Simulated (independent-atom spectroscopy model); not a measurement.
**Microprobe k-ratios of AlV₃**

Material: AlV₃, density 5.434 g/cm³ (from a DFT-relaxed cell). Simulated microprobe data: single-scattering Monte Carlo (8000 tracks, Dirac elastic cross sections, Joy-Luo stopping), k-ratios against notional pure-element standards, absorption on the way out, no fluorescence or Coster-Kronig feeding. H to Be give no line.

Input settings:

```yaml
task: "epma"
elements: ["Al", "V"]
counts: [1, 3]
density: 5.434   # g/cm^3
beam_energy: 15.0   # keV
take_off_angle: 52.5   # deg
```

Beam 15 keV at normal incidence, take-off angle 52.5°.

```
 line  mass share (%)  k-ratio  k / mass fraction  escaping fraction  mean depth (nm)
Al Kα            15.0    0.117               0.78               0.64              340
 V Kα            85.0    0.832               0.98               0.98              270
```

Run: 0.59 s of CPU time on 1 thread of Intel(R) Xeon(R) Processor @ 2.60GHz (shared host), peak memory 0.87 GiB. The time includes the standards where they had not yet been cached.
